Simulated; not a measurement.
TeO2 in space group P2_12_12_1 (No. 19; Te on 4a, O on 4a, O on 4a) is relaxed with plane-wave PAW PBEsol. What lattice parameters of the conventional cell result?

a = 4.295 Å, b = 4.940 Å, c = 8.565 Å.

Give the free coordinates with the occupied sites.

In one choice of origin and axes:

```json
[
 {"atom": "Te", "site": "4a", "symmetry": "1", "x": "0.3628", "y": "0.0283", "z": "0.6016"},
 {"atom": "O", "site": "4a", "symmetry": "1", "x": "0.2780", "y": "0.3595", "z": "0.4599"},
 {"atom": "O", "site": "4a", "symmetry": "1", "x": "0.1806", "y": "0.7710", "z": "0.2853"}
]
```

Is it a metal or does it have a gap at this level?

A gap of 2.92 eV, indirect.

The workflow started from a Materials Project entry (that database holds measured and hypothetical structures alike); the Crystallography Open Database files this formula in space group No. 19, but the cells were not matched. Its standing as an ambient phase is unchecked. Symmetry was held in the PBEsol relaxation; whether a distortion lowers the energy is not shown. Scalar-relativistic: spin–orbit coupling is off unless named, which matters more the heavier the elements.

Potentials: the earlier of the program's two PAW sets. The files were generated under PBE; for other functionals the program regenerates the frozen cores, and for LDA and PBEsol the local potential too.
